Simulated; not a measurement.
The relaxed structure here is a generated cell of Mo: the first start was made by a random draw of sites in a space group, and the end was not matched to a known phase here, so it may be hypothetical. Known forms of Mo include space group No. 229.

One stationary structure of Mo. Level of theory: PBEsol (plane waves to 420 eV, PAW, scalar-relativistic).

```
CELL_PARAMETERS angstrom
      4.18117     0.00000     0.00000
      0.00000     4.18117     0.00000
      0.00000     0.00000     4.18117
ATOMIC_POSITIONS crystal
  Mo 0.12500 0.12500 0.12500
  Mo 0.37500 0.87500 0.62500
  Mo 0.87500 0.62500 0.37500
  Mo 0.62500 0.37500 0.87500
```

Q: Determine the symmetry and give the standard cell with its independent sites.

A: Space group P4₃32 (No. 212); a = 4.181 Å, b = 4.181 Å, c = 4.181 Å, α = 90.00°, β = 90.00°, γ = 90.00°

| atom | site | symmetry | x | y | z |
|---|---|---|---|---|---|
| Mo | 4a | .32 | 0.1250 | 0.1250 | 0.1250 |

Q: Give the shortest distances between elements (the closest pairs, up to four, under 3.6 Å).

A: Mo–Mo 2.56 Å.

The volume per atom is 18.27 Å³ and the band gap is zero (metallic). The density of states at the Fermi level is about 0.76 states/eV/atom (0.05 eV Fermi–Dirac broadening, 11×11×11 k-mesh).

No spin polarisation in the result.

The run could not lose the symmetry of its start: the end is stationary, and may be a saddle point rather than a minimum.

All atoms sit on sites fixed by symmetry, so only the cell could relax.
